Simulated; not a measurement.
With r²SCAN in a plane-wave PAW code, B2O3 in the trigonal phase (P3_121; B on 6c, O on 6c, O on 3a) relaxes to a = 4.343 Å, c = 8.390 Å. B has 3 nearest neighbours from 1.36 Å (trigonal planar); O on 6c has 2 nearest neighbours from 1.37 Å (bent); O on 3a has 2 nearest neighbours from 1.36 Å (bent). Its formation energy from the elements is -2.52 eV/atom, with no fitted shifts.

It is gapped at this level: 7.35 eV (indirect).

The first step of the workflow began from a Materials Project structure, measured or hypothetical; the Crystallography Open Database files this formula in space group No. 152, but the cells were not matched. Its standing as an ambient phase is unchecked. The r²SCAN relaxation kept the symmetry of its start; its stability against distortions is not shown here. The references are the lowest solids computed at this level, not always the standard phases (solids in place of the gases).

Potentials: the earlier of the program's two PAW sets. The files were generated under PBE; for other functionals the program regenerates the frozen cores, and for LDA and PBEsol the local potential too.
